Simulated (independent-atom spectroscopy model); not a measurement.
X-ray reflectivity of ZrN / Si

Calculated: specular X-ray reflectivity by Parratt recursion with Névot-Croce roughness and Henke factors; no beam divergence or background; θ is the grazing angle of incidence, not 2θ. Photon energy 10000 eV; layers from the top.

```
layer  density (g/cm³)  thickness (nm)  roughness of its top (nm)
  ZrN             6.41            4.98                       0.57
   Si             2.33       substrate                       0.65
```

(θ (°), log₁₀ R): (0.100, -0.01), (0.150, -0.02), (0.200, -0.27), (0.250, -0.53), (0.300, -0.77), (0.350, -1.01), (0.400, -1.25), (0.450, -1.51), (0.500, -1.78), (0.550, -2.09), (0.600, -2.44), (0.650, -2.84), (0.700, -3.32), (0.750, -3.76), (0.800, -3.84), (0.850, -3.68), (0.900, -3.57), (0.950, -3.53), (1.000, -3.55), (1.050, -3.62), (1.100, -3.73), (1.150, -3.88), (1.200, -4.07), (1.250, -4.30), (1.300, -4.57), (1.350, -4.89), (1.400, -5.22), (1.450, -5.46), (1.500, -5.49), (1.550, -5.42), (1.600, -5.37), (1.650, -5.36), (1.700, -5.39), (1.750, -5.47), (1.800, -5.58), (1.850, -5.73), (1.900, -5.91), (1.950, -6.13), (2.000, -6.37), (2.050, -6.63)

The reflectivity stays below one half from 0.25° on. Away from its ends the grid shows 2 minima deeper than 0.02 in log₁₀ R, and log₁₀ R is -6.6 at 2.05°.
